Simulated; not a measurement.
FGe:
```yaml
crystal:
  lattice:
    - [4.16883, 0.00000, 0.00000]
    - [-2.08442, 3.61031, 0.00000]
    - [0.00000, 0.00000, 34.00000]
  atoms:
    - { symbol: Ge, position: [0.33333, 0.66667, 0.49119] }
    - { symbol: Ge, position: [0.66667, 0.33333, 0.50881] }
    - { symbol: F, position: [0.33333, 0.66667, 0.43989] }
    - { symbol: F, position: [0.66667, 0.33333, 0.56011] }
```
The layer is periodic in x and y and isolated along z.

Relaxed with r²SCAN+D4. Special points in fractions of this cell's reciprocal vectors: Γ (0.000, 0.000, 0.000); M (0.500, 0.000, 0.000); K (0.333, 0.333, 0.000).

Problem. List the band energies nearest the valence-band maximum at these points for r²SCAN+D4 with spin–orbit coupling in a plane-wave PAW code.

Solution. In eV from the valence-band maximum; about four levels below and three above (degenerate sets whole), none deeper than 8.9 eV; points with the same levels are listed once.

| k | below | above |
|---|---|---|
| Γ | -0.17 -0.17 0.00 0.00 | 0.29 0.29 2.41 2.41 |
| M | -3.75 -3.75 -1.29 -1.29 | 1.76 1.76 4.15 4.15 |
| K | -3.94 -3.94 -2.40 -2.40 | 4.95 4.95 4.95 4.95 |

Space group P-3m1 (capped honeycomb (chair)-type). The layer was typed in or built on a layer type; whether it exists free-standing was not checked. The r²SCAN+D4 relaxation kept the symmetry of its start; whether a distortion lowers the energy is not shown.

Potentials: the later of the program's two PAW sets.
